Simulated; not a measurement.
With the unnamed program at the PBEsol level (PAW), NbN in the hexagonal phase (P6_3/mmc; Nb on 4f, N on 2a, N on 2d) relaxes to a = 2.958 Å, c = 11.190 Å. Nb has 6 nearest neighbours from 2.19 Å (octahedral); N on 2a has 6 nearest neighbours from 2.19 Å (octahedral); N on 2d has 6 nearest neighbours from 2.23 Å (trigonal prismatic). Its formation energy from the elements is -1.14 eV/atom, with no fitted shifts.

Electronic character: metallic (no gap). Gap from PBEsol with spin–orbit coupling: none (metallic).

An equation-of-state fit gives a bulk modulus of 320 GPa. The relaxed-ion elastic constants in GPa are C11 = 463, C12 = 201, C13 = 290, C33 = 493, C44 = 216. The elastic constants imply a Debye temperature near 631 K. Bader charges are Nb +1.64, N -1.68 to -1.60 e.

The first step of the workflow began from a Materials Project structure, measured or hypothetical; the Crystallography Open Database files this formula in space group No. 194, but the cells were not matched. It is not the phase usual at ambient conditions (space group No. 225). Symmetry was held in the PBEsol relaxation; whether a distortion lowers the energy is not shown. No spin polarisation was allowed. As this level gives no gap, shear constants depend on the k-mesh and smearing (Fermi–Dirac, 0.1 eV here). On the denser mesh and wider smearing of the elastic run this cell carries a stress of 1.1 GPa. The references are the lowest solids computed at this level, not always the standard phases (solids in place of the gases). Scalar-relativistic: spin–orbit coupling is off unless named, which matters more the heavier the elements.

Potentials: the later of the program's two PAW sets.
